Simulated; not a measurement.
The relaxed structure here is a generated cell of MoS2: the first start was made by a random draw of sites in a space group, and the end was not matched to a known phase here, so it may be hypothetical. Known forms of MoS2 include space group No. 160, 194.

A relaxed structure of MoS2. Space group Fm-3m (No. 225), fluorite type. Level of theory: PBE (plane waves to 420 eV, PAW, scalar-relativistic).

```cif
data_MoS2
_chemical_formula_sum 'Mo1 S2'
_space_group_name_H-M_alt 'P 1'
_space_group_IT_number 1
_cell_length_a 4.20624
_cell_length_b 4.20624
_cell_length_c 4.20624
_cell_angle_alpha 60.000
_cell_angle_beta 60.000
_cell_angle_gamma 60.000
loop_
_space_group_symop_operation_xyz
  'x, y, z'
loop_
_atom_site_label
_atom_site_type_symbol
_atom_site_fract_x
_atom_site_fract_y
_atom_site_fract_z
_atom_site_occupancy
Mo1 Mo 0.00000 0.00000 0.00000 1
S1 S 0.75000 0.75000 0.75000 1
S2 S 0.25000 0.25000 0.25000 1
```

For MoS2, the volume per atom comes out as 17.54 Å³, the band gap comes out as no gap (metallic) and the density of states at the Fermi level is about 0.63 states/eV/atom (0.05 eV Fermi–Dirac broadening, 14×14×14 k-mesh). The magnetic moment is net 0.62 μB/atom, ferromagnetic. The shortest distances is Mo–S 2.58 Å; S–S 2.97 Å. The k-mesh is 14×14×14.

Spin state reached: ferromagnetic (net 0.62 μB/atom); other spin orders were not run from this start.

The run could not lose the symmetry of its start, so the end can be a saddle point.
